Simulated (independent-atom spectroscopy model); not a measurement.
# X-ray reflectivity of C / MoSe₂ / Al₂O₃

Simulated: specular X-ray reflectivity by Parratt recursion with Névot-Croce roughness and Henke factors; no beam divergence or background; θ is the grazing angle of incidence, not 2θ. Photon energy 8047.8 eV; layers from the top.

```
layer  density (g/cm³)  thickness (nm)  roughness of its top (nm)
    C             1.91            34.8                       0.66
MoSe₂             6.46            3.48                       0.53
Al₂O₃             3.95       substrate                       0.77
```

| θ (°) | log₁₀ R |
| --- | --- |
| 0.08 | 0.00 |
| 0.11 | 0.00 |
| 0.14 | 0.00 |
| 0.17 | 0.00 |
| 0.2 | -0.01 |
| 0.23 | -0.08 |
| 0.26 | -0.04 |
| 0.29 | -0.44 |
| 0.32 | -0.71 |
| 0.35 | -0.93 |
| 0.38 | -1.58 |
| 0.41 | -1.45 |
| 0.44 | -1.33 |
| 0.47 | -1.68 |
| 0.5 | -2.12 |
| 0.53 | -1.81 |
| 0.56 | -1.80 |
| 0.59 | -2.20 |
| 0.62 | -2.46 |
| 0.65 | -2.17 |
| 0.68 | -2.21 |
| 0.71 | -2.65 |
| 0.74 | -2.82 |
| 0.77 | -2.54 |
| 0.8 | -2.61 |
| 0.83 | -3.07 |
| 0.86 | -3.23 |
| 0.89 | -2.93 |
| 0.92 | -3.01 |
| 0.95 | -3.50 |
| 0.98 | -3.72 |
| 1.01 | -3.36 |
| 1.04 | -3.40 |
| 1.07 | -3.89 |
| 1.1 | -4.32 |
| 1.13 | -3.83 |
| 1.16 | -3.78 |
| 1.19 | -4.19 |
| 1.22 | -4.96 |
| 1.25 | -4.33 |
| 1.28 | -4.12 |
| 1.31 | -4.34 |
| 1.34 | -5.08 |
| 1.37 | -4.79 |
| 1.4 | -4.38 |
| 1.43 | -4.44 |
| 1.46 | -4.94 |
| 1.49 | -5.07 |
| 1.52 | -4.59 |
| 1.55 | -4.55 |
| 1.58 | -4.90 |
| 1.61 | -5.20 |
| 1.64 | -4.80 |
| 1.67 | -4.70 |
| 1.7 | -4.97 |
| 1.73 | -5.31 |
| 1.76 | -5.02 |
| 1.79 | -4.89 |
| 1.82 | -5.10 |
| 1.85 | -5.47 |

The reflectivity stays below one half from 0.29° on. Away from its ends the grid shows 13 minima deeper than 0.02 in log₁₀ R, and log₁₀ R is -5.5 at 1.85°. Above the critical angle this step would barely resolve the fastest fringes.
